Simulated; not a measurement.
In LDA (plane waves, PAW), ScC in the rock salt structure (Fm-3m) relaxes to a = 4.591 Å. C has 6 nearest neighbours from 2.30 Å (octahedral). Against the elements it lies at -0.22 eV/atom, with no fitted shifts.

Electronic character: metallic (no gap).

The bulk modulus is 175 GPa. The relaxed-ion elastic constants in GPa are C11 = 355, C12 = 84.3, C44 = 61.7. The elastic constants imply a Debye temperature near 675 K. The highest mode at Γ lies at 447 cm^-1.

The first step of the workflow began from a Materials Project structure, measured or hypothetical; the Crystallography Open Database copy checked does not list it. Whether it is the stable phase at ambient conditions was not checked. Symmetry was held in the LDA relaxation; of distortions, only those at the zone centre were tested. The run is not spin-polarised. As this level gives no gap, shear constants depend on the k-mesh and smearing (Fermi–Dirac, 0.1 eV here). As this level gives no gap, phonon frequencies hold no LO–TO term and depend on the k-mesh and smearing (Fermi–Dirac, 0.1 eV here). The references are the lowest solids computed at this level, not always the standard phases.

Potentials: the later of the program's two PAW sets.
